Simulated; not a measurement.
According to r²SCAN in a plane-wave PAW code, TaAl in the rock salt structure (Fm-3m) relaxes to a = 5.255 Å. Al has 6 nearest neighbours from 2.63 Å (octahedral). Its formation energy from the elements is 0.50 eV/atom, with no fitted shifts.

Electronic character: metallic (no gap). Gap from r²SCAN with spin–orbit coupling: none (metallic).

The bulk modulus is 1280 kbar. The relaxed-ion elastic constants in GPa are C11 = 335, C12 = 25.2, C44 = -4.1. Bader charges are Ta -0.54, Al +0.54 e.

The start of the workflow was typed in or built on a structure type; neither database checked (COD, Materials Project) lists it. Its standing as an ambient phase is unchecked. Symmetry was held in the r²SCAN relaxation. The slightly negative C44 means mechanical instability under shear, but a value so near zero could change sign with the k-mesh or smearing. No spin polarisation was allowed. Its formation energy is positive at this level, so the cell is unstable against separation into the elements. As this level gives no gap, shear constants depend on the k-mesh and smearing (Fermi–Dirac, 0.1 eV here). The references are the lowest solids computed at this level, not always the standard phases. Scalar-relativistic: spin–orbit coupling is off unless named, which matters more the heavier the elements.

Potentials: the earlier of the program's two PAW sets. The files were generated under PBE; for other functionals the program regenerates the frozen cores, and for LDA and PBEsol the local potential too.
